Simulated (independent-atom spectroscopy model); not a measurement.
# Electron backscattering and penetration of Rb₂TaCuS₄

Material: Rb₂TaCuS₄, density 4.003 g/cm³ (from a cell in the Crystallography Open Database). Simulated by single-scattering Monte Carlo in a thick homogeneous target (6000 tracks per energy, so values carry statistical noise): Dirac partial-wave elastic cross sections of free atoms and continuous slowing down by the Joy-Luo formula, without straggling or secondary electrons. Tracks are followed down to 3 % of the beam energy or 100 eV, whichever is larger.

Beam tilt 30° from the normal.

```csv
beam (keV),backscatter coefficient,mean exit energy / beam energy,depth holding 99 % of tracks (nm),median deposition depth (nm),radius holding 90 % of exits (nm)
3,0.37,0.71,120,34,62
7,0.38,0.72,430,120,230
25,0.40,0.73,3200,940,1900
```

Run: 1.0 s of CPU time on 1 thread of Intel(R) Xeon(R) Processor @ 2.60GHz (shared host), peak memory 0.87 GiB.
